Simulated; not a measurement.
In DFT-LDA with PAW potentials, TaS₂ in the CdI2 type structure (P-3m1) relaxes to a = 3.291 Å, c = 5.724 Å. Ta has 6 nearest neighbours from 2.44 Å (octahedral); S has 3 nearest neighbours from 2.44 Å (trigonal pyramidal). Its formation energy from the elements is -1.14 eV/atom, with no fitted shifts.

Electronic character: metallic (no gap).

An equation-of-state fit gives a bulk modulus of 44.7 GPa. The relaxed-ion elastic constants in GPa are C11 = 193, C12 = 35.2, C13 = 14.0, C14 = -8.1, C33 = 59.7, C44 = 23.0. The elastic constants imply a Debye temperature near 297 K. The highest mode at Γ lies at 378 cm⁻¹.

This is a known high-temperature phase of the composition, computed here at zero pressure and temperature. The LDA relaxation kept the symmetry of its start; its stability against distortions is not shown here. The run is not spin-polarised. A crystal of weakly bound layers computed without a dispersion correction: the cell and the soft elastic constants depend strongly on that. With an odd number of electrons in the cell and no spin polarisation, the count alone makes it a metal. As this level gives no gap, shear constants depend on the k-mesh and smearing (Fermi–Dirac, 0.1 eV here). As this level gives no gap, phonon frequencies hold no LO–TO term and depend on the k-mesh and smearing (Fermi–Dirac, 0.1 eV here). The references are the lowest solids computed at this level, not always the standard phases. Scalar-relativistic: spin–orbit coupling is off unless named, which matters more the heavier the elements.

Potentials: the earlier of the program's two PAW sets. The files were generated under PBE; for other functionals the program regenerates the frozen cores, and for LDA and PBEsol the local potential too.
